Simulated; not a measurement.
A starting guess for Nb:

```
CELL_PARAMETERS angstrom
     -1.65000     1.65000     1.65000
      1.65000    -1.65000     1.65000
      1.65000     1.65000    -1.65000
ATOMIC_POSITIONS crystal
  Nb 0.00000 0.00000 0.00000
```

Problem. What pressure does the unnamed program at the PBEsol level (PAW) find here?

Solution. -4.2 GPa.

Problem. Cell and atoms are relaxed under the start's symmetry. What changes?

Solution. The volume shrinks by 2.5 % and the energy changes by -6 meV/atom; space group Im-3m. Structure at the end of this first relaxation, on a 14×14×14 k-mesh:
```
CELL_PARAMETERS angstrom
     -1.63626     1.63626     1.63626
      1.63626    -1.63626     1.63626
      1.63626     1.63626    -1.63626
ATOMIC_POSITIONS crystal
  Nb 0.00000 0.00000 0.00000
```

The PBEsol relaxation kept the symmetry of its start. No spin polarisation was allowed.

Potentials: the earlier of the program's two PAW sets. The files were generated under PBE; for other functionals the program regenerates the frozen cores, and for LDA and PBEsol the local potential too.
